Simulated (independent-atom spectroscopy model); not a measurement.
**Microprobe k-ratios of LaIr₂**

Material: LaIr₂, density 15.311 g/cm³ (from a cell in the Crystallography Open Database). Simulated microprobe data: single-scattering Monte Carlo (8000 tracks, Dirac elastic cross sections, Joy-Luo stopping), k-ratios against notional pure-element standards, absorption on the way out, no fluorescence or Coster-Kronig feeding. H to Be give no line.

Beam 15 keV at normal incidence, take-off angle 40°.

| line | mass share (%) | k-ratio | k / mass fraction | escaping fraction | mean depth (nm) |
| --- | --- | --- | --- | --- | --- |
| La Lα | 26.5 | 0.258 | 0.97 | 0.87 | 100 |
| Ir Mα | 73.5 | 0.660 | 0.90 | 0.69 | 120 |

Run: 0.62 s of CPU time on 1 thread of Intel(R) Xeon(R) Processor @ 2.60GHz (shared host), peak memory 0.87 GiB. The time includes the standards where they had not yet been cached.
